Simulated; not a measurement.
In2O3:
Space group R-3c, hexagonal axes (No. 167); a = b = 5.512 Å, c = 14.537 Å, α = β = 90.00°, γ = 120.00°

```json
[
 {"atom": "In", "site": "12c", "symmetry": "3.", "x": "0.0000", "y": "0.0000", "z": "0.1425"},
 {"atom": "O", "site": "18e", "symmetry": ".2", "x": "0.2959", "y": "0.2959", "z": "0.7500"}
]
```
(The calculation used a cell of 10 atoms; values per cell refer to that cell.)

Relaxed with PBEsol.

Give the optical modes at the zone centre with their infrared activity from DFPT, plane-wave PAW PBEsol.

Transverse frequencies, without the LO–TO term; a row sums one degenerate level.

```
ω (cm⁻¹)  degeneracy  IR ((D/Å)²/amu)     activity  symmetry
--------  ----------  ---------------  -----------  --------
122                1             0.00  IR-inactive       A2g
156                1             0.00  IR-inactive       A1g
164                2             0.00  IR-inactive        Eu
168                2             0.00  IR-inactive        Eg
213                2             0.00  IR-inactive        Eg
231                1             0.00  IR-inactive       A1u
255                1            34.13           IR       A2u
262                2             0.00  IR-inactive        Eg
286                2            30.81           IR        Eu
367                1             0.00  IR-inactive       A2g
369                2             0.00  IR-inactive        Eg
413                2            74.95           IR        Eu
467                2             3.25           IR        Eu
470                1            18.57           IR       A2u
482                1             0.00  IR-inactive       A1g
531                1             0.00  IR-inactive       A1u
565                2             0.00  IR-inactive        Eg
589                1             0.00  IR-inactive       A2g
```

How high does the top mode go among those that the LO–TO term moves?

574 cm⁻¹ for q along x, 574 cm⁻¹ for q along y, 575 cm⁻¹ for q along z.

The first step of the workflow began from a Materials Project structure, measured or hypothetical; the Crystallography Open Database files this formula in space group No. 167, but the cells were not matched. It is not the phase usual at ambient conditions (space group No. 206). The cell was relaxed with PBEsol under the symmetry of its start; of distortions, only those at the zone centre were tested.

Potentials: the later of the program's two PAW sets.
